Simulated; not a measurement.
Input:

Input:
```yaml
crystal:
  lattice:
    - [0.0, 2.115512, 2.115512]
    - [2.115512, 0.0, 2.115512]
    - [2.115512, 2.115512, 0.0]
  atoms:
    - { symbol: N, position: [0.0, 0.0, 0.0] }
    - { symbol: Nb, position: [0.5, 0.5, 0.5] }
kpoints:
  mp_grid: { grid: [10, 10, 10] }
basis: { xc_grid: 2 }
hamiltonian:
  xc: pbesol
  pseudopotentials: { kind: paw }
scf:
  occupations: { method: gaussian, width: 0.05 }
relax:
  f_tol: 0.02
  max_steps: 150
  cell: {}
output: { eigenvalues: true }
```

Output (shortened):

```
Pseudopotential: N, paw, valence charge 5
Pseudopotential: Nb, paw, valence charge 13
Functional definition: PBEsol
Crystal: 2 atoms, lattice volume = 18.935 Å³
Basis set: ecut = 420 eV, 339 PW (Γ), exchange–correlation on 40×40×40 points (8 copies of the dense FFT grid, shifted against one another)
Bands: 13, of which v1, the nominal top of the filled ones, is band 9 counted from 1 (8 counted from 0)
Symmetry: 48 space group operations
Space group: Fm-3m (ITA 225), of the structure as read, at distance tolerance 2.7e-5 Å
k-points: 47 of 1000
automatic band count: the SCF goes on with 17 bands, as 13 were too few: the levels above may hold too much charge
SCF 1 converged in 6 iterations: F = -4875.997419 eV  dr2 = 2.30e-11
relax step   1: F+E_penalty+E_count = -4875.99741886 eV  Δ(F+E_penalty+E_count) = +0.000e0 eV  max|allowed force component| = 0.0 eV/Å  Δτ_max = 0.0000 Å  P = +43.478 GPa  Ω = 18.935 Å³  (6 SCF iters, dr2 threshold 1.00e-7 eV, accepted)
Crystal: 2 atoms, lattice volume = 21.297 Å³
Basis set: ecut = 420 eV, 411 PW (Γ), exchange–correlation on 40×40×40 points (8 copies of the dense FFT grid, shifted against one another)
Bands: 17, of which v1, the nominal top of the filled ones, is band 9 counted from 1 (8 counted from 0)
SCF 2 converged in 6 iterations: F = -4876.238013 eV  dr2 = 3.16e-10
relax step   2: F+E_penalty+E_count = -4876.23801284 eV  Δ(F+E_penalty+E_count) = -2.406e-1 eV  max|allowed force component| = 0.0 eV/Å  Δτ_max = 0.0000 Å  P = -5.160 GPa  Ω = 21.297 Å³  energy of the carried Pulay correction = -6.721e-3 eV  (6 SCF iters, dr2 …
Crystal: 2 atoms, lattice volume = 21.019 Å³
SCF 3 converged in 6 iterations: F = -4876.243980 eV  dr2 = 1.94e-12
relax step   3: F+E_penalty+E_count = -4876.24398037 eV  Δ(F+E_penalty+E_count) = -5.968e-3 eV  max|allowed force component| = 0.0 eV/Å  Δτ_max = 0.0000 Å  P = -0.804 GPa  Ω = 21.019 Å³  energy of the carried Pulay correction = -5.971e-3 eV  (6 SCF iters, dr2 …
Crystal: 2 atoms, lattice volume = 20.968 Å³
SCF 4 converged in 6 iterations: F = -4876.244242 eV  dr2 = 4.67e-14
relax step   4: F+E_penalty+E_count = -4876.24424155 eV  Δ(F+E_penalty+E_count) = -2.612e-4 eV  max|allowed force component| = 0.0 eV/Å  Δτ_max = 0.0000 Å  P = +0.020 GPa  Ω = 20.968 Å³  energy of the carried Pulay correction = -5.833e-3 eV  (6 SCF iters, dr2 …
Crystal: 2 atoms, lattice volume = 20.968 Å³
Basis set: ecut = 420 eV, 411 PW (Γ), exchange–correlation on 48×48×48 points (8 copies of the dense FFT grid, shifted against one another)
SCF 5 converged in 6 iterations: F = -4876.253948 eV  dr2 = 8.50e-14
relax step   5: F+E_penalty+E_count = -4876.25394807 eV  Δ(F+E_penalty+E_count) = -9.707e-3 eV  max|allowed force component| = 0.0 eV/Å  Δτ_max = 0.0000 Å  P = +0.657 GPa  Ω = 20.968 Å³  stress off target by 6.57e-1 GPa  SCF on the basis re-selected at this …
Crystal: 2 atoms, lattice volume = 21.009 Å³
SCF 6 converged in 6 iterations: F = -4876.253922 eV  dr2 = 5.88e-14
relax step   6: F+E_penalty+E_count = -4876.25392182 eV  Δ(F+E_penalty+E_count) = +2.625e-5 eV  max|allowed force component| = 0.0 eV/Å  Δτ_max = 0.0000 Å  P = +0.013 GPa  Ω = 21.009 Å³  energy of the carried Pulay correction = -1.102e-4 eV  (6 SCF iters, dr2 …
Crystal: 2 atoms, lattice volume = 21.009 Å³
SCF 7 converged in 8 iterations: F = -4876.254042 eV  dr2 = 3.97e-18
relax step   7: F+E_penalty+E_count = -4876.25404227 eV  Δ(F+E_penalty+E_count) = -1.205e-4 eV  max|allowed force component| = 0.0 eV/Å  Δτ_max = 0.0000 Å  P = +0.015 GPa  Ω = 21.009 Å³  stress off target by 1.52e-2 GPa  SCF on the basis re-selected at this …
SCF converged after 8 iterations
Stability not checked: this state was not tested for a lower state beside it, because too few of the mixer's solves of this state at the end of the SCF gave a …
Free energy (F): -4876.254042 eV
Harris-Foulkes:  -4876.254042 eV  (|F-HF|=1.82e-12)
Internal energy: -4876.251399 eV  (E = F + TS)
E sigma→0 (E₀):  -4876.252721 eV
Entropy (-TS):   -0.002643 eV (-1.321 meV/atom)
Fermi energy:    20.687896 eV
--- Per-component energies (eV) ---
  E_band       = -8.211640
  E_kinetic    = 528.795514
  E_local      = -716.357313  (includes V_loc(G=0)·N_el)
  E_nonlocal   = 165.564070
  E_hartree    = 215.911540
  E_xc         = -235.799360
  E_vxc        = -290.960990  (∫ρ·V_xc dr)
  E_paw        = -3139.665886  (= ΣΔE_a)
  E_vpaw       = -127.076098  (= ΣTr[D̂ρ^β])
  E_aug_tail   = 0.000096  (compensation charges beyond the density's cutoff)
  E_ewald      = -1694.916869
  E_core_change = 0.216808  (= ΣΔE_core)
  E_smearing   = -0.002643  (= −TS)
  E_closure    = 0.000000  (closes the sum)
  Σ components = -4876.254042   (vs F -4876.254042, Δ=0.00e0)
--- Forces (eV/Å), atoms counted from 1 ---
  atom   1  N      0.00000000     0.00000000     0.00000000
  atom   2  Nb     0.00000000     0.00000000     0.00000000
  max |Σ_I F_I| component: 0.0 eV/Å
--- Stress (GPa, compression-positive) ---
        0.015163       0.000000       0.000000
        0.000000       0.015163       0.000000
        0.000000       0.000000       0.015163
  P = ⅓ Tr σ = 0.0152 GPa (0.152 kbar)
--- Band table (eV; the first three rows and the last of 47) ---
  k-point 0: bands = ["-35.5869", "-11.2697", "-11.2697", "-11.2697", "3.0454", "17.3169", "17.3169", "17.3169", "18.6207", "18.6207", "18.6207", "20.5075", "20.5075", "23.9592", "29.9509", "43.5129", "43.5129"]
  k-point 1: bands = ["-35.5733", "-11.3849", "-11.2789", "-11.2789", "3.2690", "16.2832", "16.5125", "16.5125", "18.9576", "18.9576", "19.1315", "21.4656", "21.4656", "24.5305", "30.6054", "41.5705", "42.2902"]
  k-point 2: bands = ["-35.5376", "-11.6761", "-11.3030", "-11.3030", "3.8670", "14.6165", "15.3077", "15.3077", "19.6926", "19.6926", "19.7690", "23.3253", "23.3253", "25.7480", "32.0913", "39.1801", "39.5071"]
  k-point 46: bands = ["-35.3954", "-11.9964", "-11.8234", "-11.6653", "4.3463", "14.1280", "14.6436", "14.6445", "19.5615", "21.5328", "23.5621", "24.1146", "25.2765", "31.6977", "32.1206", "33.5921", "36.9480"]
--- Relaxed structure (5 steps of the walk, 5 accepted, 2 SCFs on fresh bases) ---
  F+E_penalty+E_count = -4876.25404227 eV   max|allowed force component| = 0.0 eV/Å   (the final SCF, on the basis selected at the relaxed cell)
  cell:  # Å, volume = 21.0087 Å³
    - [0.0, 2.190060964913297, 2.190060964913297]
    - [2.190060964913297, 0.0, 2.190060964913297]
    - [2.190060964913297, 2.190060964913297, 0.0]
  atoms:
    - { symbol: N, position: [0.0, 0.0, 0.0] }
    - { symbol: Nb, position: [0.5, 0.5, 0.5] }
```

Cost: roughly 8 core-seconds on shared cores.

Symmetry was held in the PBEsol relaxation. The run is not spin-polarised. Spin–orbit coupling is left out wherever it is not named.

Potentials: the later of the program's two PAW sets.

The program is a plane-wave DFT code.
